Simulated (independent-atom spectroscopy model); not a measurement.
Calculated for a thin film: kinematic factor at the mean atomic weight, Rutherford cross section in the laboratory frame with L'Ecuyer screening, area = atoms × cross section. Energy loss, isotope splitting and nuclear resonances are left out, resolution is ideal, and atoms about as light as the ion give no peak. Conditions: 1 MeV ⁴He ions, scattering angle 150°.

Q: Which composition gives this spectrum?

```tsv
energy (keV)	relative intensity
790	31.3
889	100.0
912	53.3
```

In this model the signal per atom, relative to the largest, is 0.195 for the peak at 790, 0.625 for the peak at 889, 1.00 for the peak at 912.

A. Dy₇Cu₃Te₁₂
B. Dy₂Cu₂Te₃
C. DyCu₃Te₃
D. DyCuTe₂

A: C. Assignments: 790 Cu, 889 Te, 912 Dy. Intensity over signal per atom gives Cu 31.3/0.195 ≈ 160, Te 100.0/0.625 ≈ 160, Dy 53.3/1.00 ≈ 53, in the ratio 3 : 3 : 1.
